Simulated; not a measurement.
SnPd₃:
```
CELL_PARAMETERS angstrom
      4.00170     0.00000     0.00000
      0.00000     4.00170     0.00000
      0.00000     0.00000     4.00170
ATOMIC_POSITIONS crystal
  Sn 0.00000 0.00000 0.00000
  Pd 0.00000 0.50000 0.50000
  Pd 0.50000 0.00000 0.50000
  Pd 0.50000 0.50000 0.00000
```

Relaxed with r²SCAN. Special points in fractions of this cell's reciprocal vectors: Γ (0.000, 0.000, 0.000); X (0.000, 0.500, 0.000); M (0.500, 0.500, 0.000); R (0.500, 0.500, 0.500).

Problem. List the band energies nearest the Fermi level at these points for r²SCAN in a plane-wave PAW code.

Solution. In eV from the Fermi level; about four levels below and three above (degenerate sets whole), none deeper than 8.9 eV; … stands for higher levels left out; points with the same levels are listed once.

```json
[
 {"k": "Γ", "below": "-0.11 -0.11 -0.11 -0.07 -0.07 -0.07", "above": "4.47 7.81 7.81"},
 {"k": "X", "below": "-1.87 -1.77 -1.01 -0.06", "above": "4.26 4.26 4.50"},
 {"k": "M", "below": "-1.77 -1.49 -1.20 -0.99", "above": "0.95 0.95 6.58"},
 {"k": "R", "below": "-1.78 -1.78 -0.42 -0.42 -0.42", "above": "0.96 1.00 …"}
]
```

Space group Pm-3m (Cu3Au type). The workflow started from a Materials Project entry (that database holds measured and hypothetical structures alike); the Crystallography Open Database files this formula in space group No. 221, but the cells were not matched. Its standing as an ambient phase is unchecked. Symmetry was held in the r²SCAN relaxation; whether a distortion lowers the energy is not shown. The run is not spin-polarised. Spin–orbit coupling is left out wherever it is not named.

Potentials: the later of the program's two PAW sets.
